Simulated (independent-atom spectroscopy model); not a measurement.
## Tb₅NiPb₃: electron backscattering and penetration

Material: Tb₅NiPb₃, density 10.041 g/cm³ (from a DFT-relaxed cell). Monte Carlo simulation with 6000 electron tracks, free-atom Dirac elastic cross sections and the Joy-Luo stopping power; no straggling, secondaries or channelling.

Input settings:

```yaml
task: "sem"
elements: ["Tb", "Ni", "Pb"]
counts: [5, 1, 3]
density: 10.041   # g/cm^3
beam_energy: [2, 25, 50]   # keV
tilt: 70   # deg
```

Beam tilt 70° from the normal.

```
beam (keV)  backscatter coefficient  mean exit energy / beam energy  depth holding 99 % of tracks (nm)  median deposition depth (nm)  radius holding 90 % of exits (nm)
         2                     0.63                            0.77                                 33                           6.0                                 19
        25                     0.70                            0.86                               1200                           320                                630
        50                     0.70                            0.87                               3800                           980                               1900
```

Run: 1.1 s of CPU time on 1 thread of Intel(R) Xeon(R) Processor @ 2.60GHz (shared host), peak memory 0.87 GiB.
